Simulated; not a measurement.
# Molecular dynamics: LuSi2Rh

Launch command:

```bash
dft run input.yaml --threads 2 --pin off --max-ram 2560MiB --backend cpu --events-out ev --progress --plain --runs-dir out
```

Input:

```yaml
crystal:
  lattice:
    - [0.104316, 3.967018, -0.049851]
    - [3.983686, 0.104316, 0.118557]
    - [1.898505, 2.096844, -4.922771]
  atoms:
    - { symbol: Si, position: [0.329575, 0.351943, 0.28437] }
    - { symbol: Si, position: [0.601518, 0.656873, 0.732786] }
    - { symbol: Lu, position: [0.034385, 0.993254, 0.983474] }
    - { symbol: Rh, position: [0.772981, 0.253623, 0.503966] }
kpoints:
  mp_grid: { grid: [4, 4, 3] }
magnetization:
  spin_polarized: false
scf:
  occupations: { method: tetrahedron_uncorrected }
  initial_density: { chi_scale: 0.0 }
hamiltonian:
  pseudopotentials: { kind: paw }
  xc: cam_b3lyp
basis:
  ecutwfc: 420
md:
  timestep: 1.5
  n_steps: 60
  ensemble: nvt_langevin
  temperature: 300.0
  initial_velocities: maxwell_boltzmann
  seed: 539651
```

Origin of the cell: a cell with a point defect, so it need not be a known compound.

Output (shortened):

```
Error: md: with hamiltonian.xc: <hybrid> with scf.occupations.method: tetrahedron|tetrahedron_uncorrected — a trajectory under a hybrid functional on plane waves caps the exchange term at q+G=0, and judges its steps' fillings, by formulas that are derived for a smearing alone; fill by a smearing or by scf.occupations.method: fixed, or run the trajectory under a semilocal functional
```

The input was rejected before any iteration.

Run time: the run behind this (4 atoms in its input) lasted 0.03 s of wall time on 2 threads of AMD EPYC 9R45 (Zen 5). The host was shared with other jobs. The program was a development build.
